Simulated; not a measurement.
Li$_{3}$In$_{2}$:
```yaml
crystal:
  lattice:
    - [2.36894, 1.36771, 4.87420]
    - [-2.36894, 1.36771, 4.87420]
    - [0.00000, -2.73542, 4.87420]
  atoms:
    - { symbol: Li, position: [0.59616, 0.59616, 0.59616] }
    - { symbol: Li, position: [0.40384, 0.40384, 0.40384] }
    - { symbol: Li, position: [0.00000, 0.00000, 0.00000] }
    - { symbol: In, position: [0.20621, 0.20621, 0.20621] }
    - { symbol: In, position: [0.79379, 0.79379, 0.79379] }
```

Relaxed with r²SCAN.

Problem. Which orbitals make up the states near the Fermi level in r²SCAN (plane waves, PAW)?

Solution. Within 0.5 eV of the Fermi level: In 5p 78 %, In 5s 9 %, outside the projected shells 7 %. Projections are on Löwdin-orthogonalised atomic valence shells; empty p or d shells of many metals are not among them.

Problem. Tabulate the density of states.

Solution. States/eV per cell of 5 atoms, in 0.25 eV bins, energy from the Fermi level.

```csv
E (eV),total,In 5p,In 5s,Li 2s
-7.85,0.84,0.12,0.46,0.25
-7.60,0.86,0.15,0.48,0.21
-7.35,0.89,0.18,0.51,0.19
-7.10,0.95,0.22,0.56,0.16
-6.85,1.16,0.29,0.70,0.15
-6.60,1.25,0.34,0.78,0.12
-6.35,0.55,0.16,0.34,0.04
-6.10,0.22,0.07,0.13,0.01
-5.85,0.00,0.00,0.00,0.00
-5.60,0.60,0.23,0.30,0.06
-5.35,0.95,0.38,0.46,0.09
-5.10,1.02,0.42,0.50,0.07
-4.85,1.02,0.42,0.47,0.10
-4.60,1.30,0.52,0.53,0.21
-4.35,0.85,0.36,0.37,0.11
-4.10,0.60,0.26,0.27,0.06
-3.85,0.45,0.20,0.21,0.03
-3.60,0.35,0.16,0.16,0.02
-3.35,0.29,0.14,0.13,0.02
-3.10,1.28,0.89,0.13,0.21
-2.85,1.55,1.10,0.16,0.23
-2.60,1.39,1.02,0.14,0.17
-2.35,1.48,1.13,0.13,0.17
-2.10,1.72,1.37,0.12,0.17
-1.85,2.13,1.77,0.12,0.15
-1.60,2.10,1.76,0.11,0.14
-1.35,1.92,1.61,0.10,0.13
-1.10,1.84,1.53,0.10,0.12
-0.85,1.57,1.28,0.10,0.10
-0.60,1.47,1.18,0.10,0.09
-0.35,1.23,0.98,0.09,0.07
-0.10,1.07,0.85,0.09,0.05
0.15,0.94,0.73,0.09,0.04
0.40,0.81,0.62,0.09,0.03
0.65,0.61,0.43,0.09,0.03
0.90,0.48,0.32,0.09,0.02
1.15,0.39,0.26,0.08,0.02
1.40,0.84,0.41,0.19,0.11
1.65,2.33,0.82,0.56,0.59
1.90,3.01,1.21,0.65,0.61
2.15,3.03,1.40,0.55,0.47
2.40,2.27,1.06,0.36,0.34
2.65,1.61,0.75,0.23,0.26
2.90,1.39,0.65,0.16,0.25
3.15,1.68,0.75,0.17,0.30
3.40,2.15,0.88,0.19,0.41
3.65,1.83,0.76,0.17,0.36
3.90,1.55,0.62,0.13,0.28
4.15,1.84,0.58,0.14,0.35
4.40,2.19,0.57,0.15,0.46
4.65,2.03,0.53,0.12,0.50
```

Space group R-3m. The workflow started from a Materials Project entry (that database holds measured and hypothetical structures alike); the Crystallography Open Database files this formula in space group No. 166, but the cells were not matched. Whether it is the stable phase at ambient conditions was not checked. The cell was relaxed with r²SCAN under the symmetry of its start; whether a distortion lowers the energy is not shown. Spin–orbit coupling is left out wherever it is not named.

Potentials: the later of the program's two PAW sets.
